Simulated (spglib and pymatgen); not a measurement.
Film: YGa2, P6/mmm (No. 191), a = b = 4.1740 Å, c = 4.1475 Å, α = β = 90.00°, γ = 120.00°.

Substrate: Cu, Fm-3m (No. 225), a = b = c = 3.5774 Å, α = β = γ = 90.00°; face (111).

Find a small coincidence cell for low-index faces of YGa2 on Cu (111), and its misfit.

One answer among several that fit: lattice matching after Zur and McGill, cells up to 250 Å², about 3 % in length and 1 % in angle, strain as put on the film; geometry alone, chemistry at the interface ignored.

```tsv
film face	film meshes	substrate meshes	area (Å²)	side 1 (Å)	side 2 (Å)	angle (°)	strain 1 (%)	strain 2 (%)
(001)	7	19	105.3	11.03	11.03	60.0	-0.2	-0.2
(100)	11	36	199.5	13.39	15.39	75.6	+2.0	+2.4
(110)	6	31	171.8	14.08	14.08	60.0	-2.1	-2.1
(101)	7	29	160.7	11.59	14.08	79.8	-1.7	+2.0
```

Cu: The structure is the DFT-relaxed one (GGA, GGA+U or r2SCAN) of Materials Project entry mp-30.

Coordinates from mp-1914 of the Materials Project (computed, not measured). Worked out with spglib and pymatgen to 0.01 Å.
